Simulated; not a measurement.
In LDA (plane waves, PAW), CdI2 in the trigonal phase (P-3m1; Pearson symbol hP12) relaxes to a = 4.163 Å, c = 26.628 Å. Cd on 1a has 6 nearest neighbours from 2.94 Å (octahedral); Cd on 2d has 6 nearest neighbours from 2.94 Å (octahedral); Cd on 1b has 6 nearest neighbours from 2.94 Å (octahedral); I on 2c has 3 nearest neighbours from 2.94 Å (trigonal pyramidal). Its formation energy from the elements is -537 meV/atom, with no fitted shifts.

It is gapped at this level: 2.04 eV (indirect). The valence maximum lies on the Γ–M line, 24 % of the way from Γ and the conduction minimum at M (3 equivalent valleys). Electrons at the band edge weigh 0.27, 0.51, 0.93 mₑ (principal values). The hole mass is 0.26, 1.9, 4.2 mₑ (principal values).

An equation-of-state fit gives a bulk modulus of 18.1 GPa. The relaxed-ion elastic constants in GPa are C11 = 48.2, C12 = 18.5, C13 = 10.3, C14 = 0.0, C33 = 24.4, C44 = 6.5. The elastic constants imply a Debye temperature near 133 K. The phonon dispersion is stable (no imaginary branch). Without the LO–TO term the highest mode at Γ lies at 150 cm⁻¹.

The workflow started from a Materials Project entry (that database holds measured and hypothetical structures alike); the Crystallography Open Database files this formula in space group No. 164, but the cells were not matched. Whether it is the stable phase at ambient conditions was not checked. Symmetry was held in the LDA relaxation. A crystal of weakly bound layers computed without a dispersion correction: the cell and the soft elastic constants depend strongly on that. The references are the lowest solids computed at this level, not always the standard phases. Spin–orbit coupling is left out wherever it is not named.

Potentials: the later of the program's two PAW sets.
